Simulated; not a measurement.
One stationary structure of LiNbO3. Computed with PBE (plane waves to 420 eV, PAW, scalar-relativistic).

```xyz
10
Lattice="2.6115 1.5078 4.5985 -2.6115 1.5078 4.5985 0.0000 -3.0155 4.5985" Properties=species:S:1:pos:R:3 pbc="T T T"
Li     0.0000     0.0000     3.4489
Li     0.0000     0.0000    10.3466
Nb     0.0000     0.0000     0.0000
Nb     0.0000     0.0000     6.8977
O      0.6251     1.5078     8.0473
O     -1.6183    -0.2125     8.0473
O      0.9932    -1.2952     8.0473
O     -0.6251    -1.5078     5.7481
O      1.6183     0.2125     5.7481
O     -0.9932     1.2952     5.7481
```

Question: Find the space group and the Wyckoff positions (tolerance 0.01 Å).

Answer: Space group R-3c, hexagonal axes (No. 167); a = 5.223 Å, b = 5.223 Å, c = 13.795 Å, α = 90.00°, β = 90.00°, γ = 120.00°

```json
[
 {"atom": "Li", "site": "6a", "symmetry": "32", "x": "0.0000", "y": "0.0000", "z": "0.2500"},
 {"atom": "Nb", "site": "6b", "symmetry": "-3.", "x": "0.0000", "y": "0.0000", "z": "0.0000"},
 {"atom": "O", "site": "18e", "symmetry": ".2", "x": "0.6197", "y": "0.6197", "z": "0.2500"}
]
```

This is the AFLOW prototype ABC3_hR10_167_a_b_e (as in LiNbO3).

Question: Give the shortest distances between elements (the closest pairs, up to four, under 3.6 Å).

Answer: Li–O 1.99 Å; Nb–O 2.00 Å; O–O 2.82 Å; Li–Nb 3.23 Å.

```json
{
 "volume_per_atom": "10.86 Å³",
 "density": "4.52 g/cm³"
}
```

No spin polarisation in the result.

The run could not lose the symmetry of its start, so the end can be a saddle point.

This is a high-temperature form of LiNbO3; at low temperature it distorts.
